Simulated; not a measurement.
MnZn3 (Cu3Au type, space group No. 221), r²SCAN (plane waves, PAW), all energies at zero smearing, with the estimated change up to a 700 eV cutoff added, with one set of potentials and settings (totals compare only within such a set). Cell of 4 atoms (1 Mn, 3 Zn): -13881.384 eV.

| element | reference phase | E (eV/atom) |
|---|---|---|
| Mn | Cmcm, 4 atoms in the cell, spin-polarised | -3904.0010 |
| Zn | P6_3/mmc, 2 atoms in the cell | -3325.6729 |

Formation energy per atom, worked out: (-13881.384 − 1×(-3904.0010) − 3×(-3325.6729))/4 = -0.091 eV/atom (-9 kJ per mol of atoms), at 0 K, without zero-point energy or fitted corrections.

Space group Pm-3m (Cu3Au type). The workflow started from an entry of the Crystallography Open Database (COD). Whether it is the stable phase at ambient conditions was not checked. The cell was relaxed with r²SCAN under the symmetry of its start; whether a distortion lowers the energy is not shown. The final state is ferromagnetic, the only order run, not a proven ground state. The cell computed holds one magnetic atom, so no antiferromagnetic order was within reach. Other orbital occupations within this spin state were not tried. The references are the lowest solids computed at this level, not always the standard phases. The manganese reference at this level is an antiferromagnetic Cmcm phase, not α-Mn (plain r²SCAN puts it about 0.13 eV/atom below the α-Mn state found).

Potentials: the later of the program's two PAW sets.
